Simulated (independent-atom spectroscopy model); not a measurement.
X-ray reflectivity of CaF₂ / MgO

Simulated: specular X-ray reflectivity by Parratt recursion with Névot-Croce roughness and Henke factors; no beam divergence or background; θ is the grazing angle of incidence, not 2θ. Photon energy 10000 eV; layers from the top.

```
layer  density (g/cm³)  thickness (nm)  roughness of its top (nm)
 CaF₂             2.87            10.1                       0.63
  MgO             3.58       substrate                       0.78
```

(θ (°), log₁₀ R): (0.100, -0.01), (0.150, -0.02), (0.200, -0.05), (0.250, -1.86), (0.300, -1.89), (0.350, -1.94), (0.400, -2.17), (0.450, -2.51), (0.500, -2.96), (0.550, -3.35), (0.600, -3.43), (0.650, -3.40), (0.700, -3.46), (0.750, -3.62), (0.800, -3.89), (0.850, -4.23), (0.900, -4.46), (0.950, -4.49), (1.000, -4.48), (1.050, -4.54), (1.100, -4.70), (1.150, -4.94), (1.200, -5.21), (1.250, -5.39), (1.300, -5.44), (1.350, -5.46), (1.400, -5.54), (1.450, -5.70), (1.500, -5.92), (1.550, -6.15), (1.600, -6.32), (1.650, -6.40), (1.700, -6.46), (1.750, -6.56), (1.800, -6.72), (1.850, -6.92), (1.900, -7.13), (1.950, -7.30), (2.000, -7.41), (2.050, -7.50)

The reflectivity stays below one half from 0.25° on. Away from its ends the grid shows 1 minimum deeper than 0.02 in log₁₀ R, and log₁₀ R is -7.5 at 2.05°.
